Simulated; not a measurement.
In HSE06 (plane waves, PAW), CaTiO3 in the cubic perovskite structure (Pm-3m) relaxes to a = 3.842 Å. Ca has 12 nearest neighbours from 2.72 Å (cuboctahedral); Ti has 6 nearest neighbours from 1.92 Å (octahedral).

The Kohn–Sham gap is 3.42 eV (indirect). The valence maximum lies at R and the conduction minimum at Γ.

The bulk modulus is 199 GPa. Bader charges are Ca +1.66, Ti +2.43, O -1.36 e.

A made-up cell: these elements were put on the sites of a structure type; the Crystallography Open Database files this formula in space group No. 221, but the cells were not matched. Whether it is the stable phase at ambient conditions was not checked. The cell was relaxed with HSE06 under the symmetry of its start; whether a distortion lowers the energy is not shown. No spin polarisation was allowed. The hybrid was solved on a coarse mesh, the path and, where they were found, the r²SCAN edge points; its band edges are the extreme levels among these.

Potentials: the later of the program's two PAW sets.
